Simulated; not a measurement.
**Fields on a plane of HfTiO4 (space group P2_12_12)**

```
HfTiO4
1.0
    4.69933     0.00000     0.00000
    0.00000     5.06575     0.00000
    0.00000     0.00000     5.61943
Hf Ti O
2 2 8
Direct
  0.00000   0.00000   0.08097
  0.50000   0.50000   0.91903
  0.00000   0.50000   0.42773
  0.50000   0.00000   0.57227
  0.71941   0.16024   0.85255
  0.28059   0.83976   0.85255
  0.21941   0.33976   0.14745
  0.78059   0.66024   0.14745
  0.26484   0.32434   0.62491
  0.73516   0.67566   0.62491
  0.76484   0.17566   0.37509
  0.23516   0.82434   0.37509
```

The slice is a (001) plane (indices of the conventional cell) through the point (0.281, 0.840, 0.853) (fractional), spanned by u = [100] and v = [010] in vectors of this cell: u (4.70 Å) and v (5.07 Å, at 90° to u). It covers one period; positions are fractions (u, v).

Atoms on it: O at (0.44, 0.32); O at (0.00, 0.00). Other atoms lie within 1 Å of the plane.

Calculation: PBEsol (plane waves to 420 eV, PAW, scalar-relativistic). k mesh 6×5×5. Inside the PAW spheres the values are not all-electron values, and peaks at nuclei hang on which shells count as valence. HfTiO4 is run without spin polarisation. HfTiO4 was relaxed with its symmetry unable to fall. Spin-orbit coupling is left out, though Hf is heavy. This structure of HfTiO4 comes from the Materials Project and wasn't matched to a measured cell, so whether it has been observed is unchecked.

```
|11332100000000000000013796|
|31111000000000000000012587|
|21000000000000000000001344|
|10000000000000000000001122|
|00000000000000000000000011|
|00000000000000000000000000|
|00000000000000000000000000|
|00000000000000000000000000|
|00000000000000000000000000|
|00000000000000000000000000|
|00000000000000000000000000|
|00000000000000000000000000|
|00000000000000000000000000|
|00000000000001000000000000|
|00000000000122110000000000|
|00000000000245421000000000|
|00000000111258731000000000|
|00000001342049852100000000|
|00000002575016742100000000|
|00000002598303431000000000|
|00000001478411110000000000|
|00000001234310000000000000|
|00000000012100000000000000|
|11110000000000000000000000|
|24421000000000000000000001|
|37852100000000000000001111|
|16973100000000000000012331|
|03763100000000000000013673|
```
Scale: ten equal steps from 0.000 (start of '0') to 0.201 (end of '9'), in the order '0123456789'. Values: density of the highest valence band (whole band, smooth part) in e/Å³. The map has 26 points along u (one character each, u = 0 at the left) and 28 along v (v = 0 in the bottom row). 

```tsv
v \ u	0.00	0.12	0.23	0.35	0.46	0.58	0.69	0.81	0.92
0.86	x	<2.0	<2.0	<2.0	6.6	9.3	9.8	9.8	6.0
0.71	<2.0	x	x	x	<2.0	8.5	10.0	9.5	5.6
0.57	<2.0	x	x	<2.0	2.3	8.7	10.1	9.7	6.4
0.43	7.0	2.8	<2.0	x	x	7.8	9.5	9.3	8.7
0.29	8.6	8.4	7.5	x	x	x	5.6	5.7	7.9
0.14	x	7.4	8.6	7.9	7.4	5.5	2.4	4.0	5.0
0.00	x	x	7.3	8.0	8.6	7.4	6.5	6.7	x
```

Values: electrostatic potential energy of an electron, from the cell's mean, in eV. Points within 0.8 Å of a nucleus are blanked (x), as the pseudised field means little there. Values under 2 eV are set to 2. The zero, the cell's mean, hangs on the PAW cores.
